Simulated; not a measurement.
SiS2 (SiS2 type, space group Ibam)

```
SiS2
1.0
   -3.00985     4.69651     2.77260
    3.00985    -4.69651     2.77260
    3.00985     4.69651    -2.77260
S Si
4 2
Direct
  0.87942   0.80545   0.68487
  0.37942   0.69455   0.07397
  0.62058   0.30545   0.92603
  0.12058   0.19455   0.31513
  0.75000   0.75000   0.00000
  0.25000   0.25000   0.00000
```

In this cell atom 4 (S, nearest neighbour Si at 2.139 Å; its periodic images, 5.5 Å or more away, move with it) is moved by u·(1.000, 0.000, 0.000) + v·(0.000, 1.000, 0.000); the rest is frozen.

Calculation: PBEsol (plane waves to 420 eV, PAW, scalar-relativistic). k mesh 7×7×7 (Γ-centred), Fermi-Dirac smearing 0.05 eV. The energy includes the smearing's −TS. SiS2 was relaxed with its symmetry unable to fall. ΔE is measured from the undisplaced structure. Axes are in Å.

Problem. Estimate the ΔE (meV/cell) for all points of the grid u = -0.530, -0.265, 0.000, 0.265, 0.530 by v = -0.530, -0.265, 0.000, 0.265, 0.530.

Solution. ΔE (meV/cell), with u across and v down:

| v \ u | -0.530 | -0.265 | 0.000 | 0.265 | 0.530 |
|---|---|---|---|---|---|
| -0.530 | 9321 | 4373 | 1404 | 373 | 685 |
| -0.265 | 4529 | 1822 | 364 | 140 | 783 |
| 0.000 | 1528 | 388 | 0 | 335 | 1171 |
| 0.265 | 416 | 136 | 326 | 927 | 1792 |
| 0.530 | 679 | 753 | 1154 | 1797 | 2558 |

(For displaced atoms, the force is minus the slope of the energy, and its curvature is a force constant, which sets phonon frequencies.)
